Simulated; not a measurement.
Ta2Al3 and its competing phases

Theory: DFT PBE, scalar-relativistic, plane waves, PAW. All cells share a 420 eV cutoff and Γ-centred k meshes spaced at most about 0.3 Å⁻¹ (about 0.25 or finer for metals, 2π included). No spin polarisation.

The zero of energy is the elements' standard structures at the same level; no fitted shifts are applied.

All energies are static (0 K, no zero-point motion). Spin–orbit coupling, which can matter for Ta, is left out.

The competitors are the elements and 3 reference phases of this chemical system (from databases or known types: Ta2Al, Ta5Al3, TaAl3), relaxed at the same level; other known phases may be missing.

The candidate was reached from: Pr2O3 type (P321), changed on relaxing.

```
CELL_PARAMETERS angstrom
4.90708 0.00000 0.00000
-2.45354 4.24965 0.00000
0.00000 0.00000 4.62544
ATOMIC_POSITIONS crystal
Ta 0.33333 0.66667 0.00000
Ta 0.66667 0.33333 0.00000
Al 0.34457 0.34457 0.50000
Al 0.65543 0.00000 0.50000
Al 0.00000 0.65543 0.50000
```

Q: Where does it stand against these competitors?

A: Not stable. Its formation energy is 0.309 eV/atom. The lowest competing mixture at this composition is this:

| phase | space group | source | share of atoms | ΔE_f (eV/atom) |
| --- | --- | --- | --- | --- |
| TaAl3 | I4/mmm (No. 139) | COD | 0.6400 | -0.314 |
| Ta2Al | P4_2/mnm (No. 136) | Materials Project | 0.3600 | -0.249 |

The mixture lies at -0.291 eV/atom, and the candidate lies 0.60 eV/atom above it. The candidate matches no cell in the subsets of the Crystallography Open Database and the Materials Project at hand. The margin is far too high for a likely synthesis.
